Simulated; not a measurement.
Input file for the program:

Input:
```yaml
crystal:
  lattice:
    - [3.2942271835, 0.0, 0.0]
    - [-1.6471135917, 2.8528844267, 0.0]
    - [0.0, 0.0, 5.1634605966]
  atoms:
    - { symbol: Sc, position: [0.3333333333, 0.6666666667, 0.5247324541] }
    - { symbol: Si, position: [0.6666666667, 0.3333333333, 0.9949175264] }
    - { symbol: C, position: [0.3333333333, 0.6666666667, 0.0817491608] }
    - { symbol: N, position: [0.6666666667, 0.3333333333, 0.6485908587] }
kpoints:
  mp_grid: { grid: [10, 10, 6] }
hamiltonian:
  xc: pbesol
  pseudopotentials: { paw: { folder: ./paw }, kind: paw }
scf:
  occupations: { method: fixed }
dielectric: { raman: true }
```

Output (shortened):

```
Pseudopotential: Sc, paw, valence charge 11
Pseudopotential: Si, paw, valence charge 4
Pseudopotential: C, paw, valence charge 4
Pseudopotential: N, paw, valence charge 5
Functional definition: PBEsol
Crystal: 4 atoms, lattice volume = 48.526 Å³
Basis set: ecut = 420 eV, 965 PW (Γ), exchange–correlation on 48×48×72 points (8 copies of the dense FFT grid, shifted against one another)
Bands: 16, of which v1, the nominal top of the filled ones, is band 12 counted from 1 (11 counted from 0)
Symmetry: 6 space group operations
k-points: 172 of 600 (irreducible under 2 space group operations, time reversal used)
SCF iter   1: F=—  HF=-3363.520677 eV  |F-HF|=—  |Δ(HF+E_count)|=         —  Δρ=1.03e-1  dr2=6.98e0  ethr=3.10e-3  ⟨swp⟩=4.2  Hψ=12974  notcnv=0  defer=181
preconditioner: auto → none
SCF iter   2: F=—  HF=-3361.757210 eV  |F-HF|=—  |Δ(HF+E_count)|=    1.76e0  Δρ=6.16e-2  dr2=1.47e0  ethr=3.10e-3  ⟨swp⟩=3.8  Hψ=7324  notcnv=0  defer=278
SCF iter   3: F=—  HF=-3361.472806 eV  |F-HF|=—  |Δ(HF+E_count)|=   2.84e-1  Δρ=2.23e-2  dr2=2.88e-1  ethr=3.10e-3  ⟨swp⟩=2.2  Hψ=5629  notcnv=0  defer=185
SCF iter   4: F=—  HF=-3361.425076 eV  |F-HF|=—  |Δ(HF+E_count)|=   4.77e-2  Δρ=1.08e-2  dr2=3.72e-2  ethr=1.20e-3  ⟨swp⟩=2.0  Hψ=4057  notcnv=0  defer=308
SCF iter   5: F=—  HF=-3361.422852 eV  |F-HF|=—  |Δ(HF+E_count)|=   2.22e-3  Δρ=3.19e-3  dr2=4.90e-3  ethr=1.55e-4  ⟨swp⟩=2.1  Hψ=4337  notcnv=0  defer=337
SCF iter   6: F=—  HF=-3361.422220 eV  |F-HF|=—  |Δ(HF+E_count)|=   6.32e-4  Δρ=6.99e-4  dr2=1.85e-4  ethr=2.04e-5  ⟨swp⟩=2.2  Hψ=4350  notcnv=0  defer=341
SCF iter   7: F=—  HF=-3361.422227 eV  |F-HF|=—  |Δ(HF+E_count)|=   6.82e-6  Δρ=2.95e-4  dr2=1.82e-5  ethr=7.70e-7  ⟨swp⟩=2.0  Hψ=4016  notcnv=0  defer=200
SCF iter   8: F=—  HF=-3361.422236 eV  |F-HF|=—  |Δ(HF+E_count)|=   9.60e-6  Δρ=6.94e-5  dr2=1.48e-6  ethr=7.57e-8  ⟨swp⟩=2.9  Hψ=4848  notcnv=0  defer=7
SCF iter  12: F=-3361.422237 eV  HF=-3361.422237 eV  |F-HF|=1.32e-11  |Δ(HF+E_count)|=  1.14e-11  Δρ=1.78e-7  dr2=1.73e-11  ethr=1.00e-12  ⟨swp⟩=3.0  Hψ=6030  notcnv=0
SCF 1 converged in 12 iterations: F = -3361.422237 eV  dr2 = 1.73e-11
NSCF: frozen V_eff on 2 k-points
DFPT response loops at Γ: preconditioner auto → Resta (q_TF=auto, 2.426 Å⁻¹)  ε∞=5.4 (no band partly filled) …
── the response to a field inside a basis, on 12×12×8 k-points: an SCF that follows is theirs, and a resumed run solves both again ──
Crystal: 4 atoms, lattice volume = 48.526 Å³
Bands: 13, of which v1, the nominal top of the filled ones, is band 12 counted from 1 (11 counted from 0)
k-points: 312
SCF iter   1: F=—  HF=-3361.420233 eV  |F-HF|=—  |Δ(HF+E_count)|=         —  Δρ=1.38e-4  dr2=1.40e-6  ethr=1.00e-1
preconditioner: auto → none
SCF iter   2: F=—  HF=-3361.420234 eV  |F-HF|=—  |Δ(HF+E_count)|=   1.52e-6  Δρ=6.73e-5  dr2=5.56e-7  ethr=5.83e-9
SCF iter   3: F=—  HF=-3361.420235 eV  |F-HF|=—  |Δ(HF+E_count)|=   5.09e-7  Δρ=3.74e-5  dr2=4.27e-7  ethr=2.32e-9
SCF iter   4: F=—  HF=-3361.420235 eV  |F-HF|=—  |Δ(HF+E_count)|=   1.36e-8  Δρ=5.11e-6  dr2=1.46e-8  ethr=1.78e-9
SCF iter   5: F=—  HF=-3361.420235 eV  |F-HF|=—  |Δ(HF+E_count)|=  9.37e-10  Δρ=1.73e-6  dr2=4.48e-10  ethr=6.06e-11
SCF iter   6: F=-3361.420235 eV  HF=-3361.420235 eV  |F-HF|=1.59e-11  |Δ(HF+E_count)|=  3.86e-10  Δρ=3.53e-7  dr2=4.83e-11  ethr=1.87e-12
SCF 1 converged in 6 iterations: F = -3361.420235 eV  dr2 = 4.83e-11
DFPT response loops at Γ: preconditioner auto → Resta (q_TF=auto, 2.426 Å⁻¹)  ε∞=5.6 (no band partly filled) …
DFPT response loops at Γ: mixed as the last ones told, above
SCF converged after 12 iterations
Free energy (F): -3361.422237 eV
Harris-Foulkes:  -3361.422237 eV  (|F-HF|=1.32e-11)
Internal energy: -3361.422237 eV  (E = F + TS)
E sigma→0 (E₀):  -3361.422237 eV
Fermi energy:    9.368348 eV
--- Per-component energies (eV) ---
  E_band       = -114.523877
  E_kinetic    = 470.881471
  E_local      = -1251.870263  (includes V_loc(G=0)·N_el)
  E_nonlocal   = 221.019470
  E_hartree    = 467.827218
  E_xc         = -249.528052
  E_vxc        = -289.647533  (∫ρ·V_xc dr)
  E_paw        = -1683.093215  (= ΣΔE_a)
  E_vpaw       = -200.562421  (= ΣTr[D̂ρ^β])
  E_aug_tail   = 0.001010  (compensation charges beyond the density's cutoff)
  E_ewald      = -1336.869660
  E_core_change = 0.209785  (= ΣΔE_core)
  E_smearing   =  0.000000  (= −TS)
  E_closure    = 0.000000  (closes the sum)
  Σ components = -3361.422237   (vs F -3361.422237, Δ=0.00e0)
  [band-id]    e_kinetic+e_local+e_nonlocal+2·e_hartree+e_vxc+e_vpaw+e_augmentation_tail = -114.523830   (vs E_band -114.523877, Δ=4.75e-5)
--- Band table (eV; the first three rows and the last of 172) ---
  k-point 0: bands = ["-38.2539", "-17.0960", "-16.9314", "-16.9314", "-5.4341", "-2.2057", "3.6884", "6.3956", "6.3956", "8.7627", "8.7627", "8.8959", "12.7963", "13.2294", "13.2294", "14.4766"]
  k-point 1: bands = ["-38.2539", "-17.0980", "-16.9314", "-16.9314", "-5.3755", "-2.3126", "3.8543", "6.3923", "6.3923", "8.4934", "8.7415", "8.7415", "12.9882", "13.3456", "13.3456", "14.9982"]
  k-point 2: bands = ["-38.2539", "-17.1018", "-16.9313", "-16.9313", "-5.2474", "-2.5321", "4.2363", "6.3853", "6.3853", "7.7343", "8.7021", "8.7021", "13.5241", "13.5903", "13.5903", "15.1976"]
  k-point 171: bands = ["-38.2026", "-17.3698", "-17.1092", "-17.0116", "-4.2519", "-0.6872", "2.9741", "4.9818", "5.5736", "6.5577", "7.3935", "9.0344", "11.9065", "12.9216", "13.6825", "14.3337"]
--- Dielectric response (ions clamped): 3 representative field directions + reference, inside a basis on a mesh of 1152 k-points (Σ response iterations 24) ---
  ε∞ (high-frequency dielectric tensor):
        8.020045     0.000000     0.000000
        0.000000     8.020045     0.000000
        0.000000     0.000000     7.822716
  Born effective charges Z* (e; rows j = field, columns β = displacement):
    site 0:
         3.28318    0.00000    0.00000
         0.00000    3.28318    0.00000
         0.00000    0.00000    3.52688
    site 1:
         3.03984    0.00000    0.00000
         0.00000    3.03984    0.00000
         0.00000    0.00000    2.62226
    site 2:
        -3.00735    0.00000    0.00000
         0.00000   -3.00735    0.00000
         0.00000    0.00000   -3.04070
    site 3:
        -3.31567    0.00000    0.00000
         0.00000   -3.31567    0.00000
         0.00000    0.00000   -3.10843
  Z* charge neutrality: 2.080e-3 e pre-enforcement
  solved inside a basis spanned on kpoints, on 12×12×8 k-points transformed towards the longest dipole …
  Raman tensors (in the event stream and the table raman_tensors.tsv) …
```

Cost: around 17 core-minutes (rough) on shared cores.

Space group P3m1. The start of the workflow was typed in or built on a structure type; neither database checked (COD, Materials Project) lists it. Whether it is the stable phase at ambient conditions was not checked. Symmetry was held in the PBEsol relaxation; its stability against distortions is not shown here. The run is not spin-polarised. The volume moved by -18 % from the start of the relaxation.

Potentials: the earlier of the program's two PAW sets. The files were generated under PBE; for other functionals the program regenerates the frozen cores, and for LDA and PBEsol the local potential too.

The program is a plane-wave DFT code.
